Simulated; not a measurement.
HfO2 (rutile, P4_2/mnm) at seven volumes, DFT-r²SCAN with PAW potentials, shape and atoms relaxed at each. One row is withheld.

```csv
V (Å³/atom),P (GPa),gap on the k-mesh (eV)
11.435,25.82,4.90
11.812,?,?
12.189,7.29,4.64
12.566,0.00,4.53
12.943,-6.20,4.43
13.320,-11.41,4.36
13.697,-15.77,4.30
```

**Question.** Fit the shown pressures and predict the withheld one.

**Answer.** P = (3/2)B₀(x^(7/2) − x^(5/2))[1 + (3/4)(B′ − 4)(x − 1)] with x = (V₀/V)^(2/3). Least squares on the six rows gives V₀ = 12.566 Å³/atom, B₀ = 222 GPa, B′ = 4.44. At V = 11.812, x = 1.0421 and P = 15.76 GPa. The run itself gave 15.83 GPa.

**Question.** Do the same for the gap.

**Answer.** A parabola in y = ln(V/V₀) gives E_g = 4.53 + (-3.3)y + (7)y² eV; at y = -0.0619 that is 4.76 eV. The run gave 4.76 eV.

The first step of the workflow began from a Materials Project structure, measured or hypothetical; the Crystallography Open Database copy checked does not list it. It is not the phase usual at ambient conditions (monoclinic, space group No. 14). Symmetry was held in the r²SCAN relaxation; of distortions, only those at the zone centre were tested. The run is not spin-polarised. Scalar-relativistic: spin–orbit coupling is off unless named, which matters more the heavier the elements.

Potentials: the earlier of the program's two PAW sets. The files were generated under PBE; for other functionals the program regenerates the frozen cores, and for LDA and PBEsol the local potential too.
